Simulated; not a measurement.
According to PBE (plane waves, PAW), TiC2 in the hexagonal phase (P6/mmm; Ti on 1a, C on 2d) relaxes to a = 2.670 Å, c = 3.863 Å. Against the elements it lies at 0.57 eV/atom, with no fitted shifts.

Electronic character: metallic (no gap).

The start of the workflow was typed in or built on a structure type; neither database checked (COD, Materials Project) lists it. Its standing as an ambient phase is unchecked. The PBE relaxation kept the symmetry of its start; whether a distortion lowers the energy is not shown. The run is not spin-polarised. The volume moved by 22 % from the start of the relaxation. Its formation energy is positive at this level, so the cell may be metastable or incomplete. The references are the lowest solids computed at this level, not always the standard phases.

Potentials: the earlier of the program's two PAW sets.
